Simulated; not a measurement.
**Property card for FeBiO$_{3}$**

FeBiO$_{3}$:
```yaml
crystal:
  lattice:
    - [2.78768, 1.60947, 4.66583]
    - [-2.78768, 1.60947, 4.66583]
    - [0.00000, -3.21893, 4.66583]
  atoms:
    - { symbol: Fe, position: [0.02111, 0.02111, 0.02111] }
    - { symbol: Fe, position: [0.52111, 0.52111, 0.52111] }
    - { symbol: Bi, position: [0.73844, 0.73844, 0.73844] }
    - { symbol: Bi, position: [0.23844, 0.23844, 0.23844] }
    - { symbol: O, position: [0.30971, 0.78357, 0.78357] }
    - { symbol: O, position: [0.78357, 0.78357, 0.30971] }
    - { symbol: O, position: [0.78357, 0.30971, 0.78357] }
    - { symbol: O, position: [0.80971, 0.28357, 0.28357] }
    - { symbol: O, position: [0.28357, 0.28357, 0.80971] }
    - { symbol: O, position: [0.28357, 0.80971, 0.28357] }
```
The run is spin-polarised; directions of the spins, atom by atom: ↓ ↑ 0 0 0 0 0 0 0 0.

Space group R3m (No. 160); conventional cell a = b = 5.5754 Å, c = 6.9987 Å, α = β = 90.00°, γ = 120.00°.

Method: PBEsol (plane waves, PAW). Structure relaxed to zero pressure with the same functional. Other levels are named where they apply.

### Cell and energy

```
Property                                                      Result
-----------------------------------------------------  -------------
Volume per atom                                             12.56 Å³
Density                                                   8.27 g/cm³
Formation energy from the elements (no fitted shifts)  -1.20 eV/atom
```

### Electronic structure

```
Quantity                                              Result
-----------------------  -----------------------------------
Band gap                                    0.55 eV (direct)
Valence-band maximum                                    at T
Conduction-band minimum                                 at T
Electron effective mass  1.3, 1.3, 1.9 mₑ (principal values)
```

### Magnetism

```
Property                    Value
--------------  -----------------
Magnetic order  antiferromagnetic
Net moment       0.00 μB per atom
```

### Mechanics

```
Item                                                                 Value
----------------------------------  --------------------------------------
Bulk modulus (Birch–Murnaghan fit)                                90.8 GPa
Pressure derivative B′                                                 5.1
Mechanical stability                unstable (C has a negative eigenvalue)
```

### Dielectric response

```
Item                                                             Result
----------------------------------------  -----------------------------
Electronic dielectric constant ε∞ (DFPT)      13.0 (xx = yy), 10.5 (zz)
Born charges (a third of the trace)       Fe +3.99, Bi +4.32, O -2.77 e
```

### Phonons

```
Item                                                                          Result
--------------------------------------------------  --------------------------------
Highest zone-centre frequency (without LO–TO term)                          622 cm⁻¹
Zone-centre stability                               unstable, softest mode 150i cm⁻¹
```

The workflow started from a Materials Project entry (that database holds measured and hypothetical structures alike); the Crystallography Open Database copy checked does not list it. It is not the phase usual at ambient conditions (space group No. 161). Symmetry was held in the PBEsol relaxation, as lowered by the spin order. The final state is antiferromagnetic, chosen from 5 collinear starts compared on coarse meshes (ties went to the first, and starts can fall back to one state), not a proven ground state. No Hubbard U is applied. Point labels and valley counts follow the cell and symmetry of the run, lower than the named group. The references are the lowest solids computed at this level, not always the standard phases (solids in place of the gases). Spin–orbit coupling is left out wherever it is not named.

Potentials: the earlier of the program's two PAW sets. The files were generated under PBE; for other functionals the program regenerates the frozen cores, and for LDA and PBEsol the local potential too.
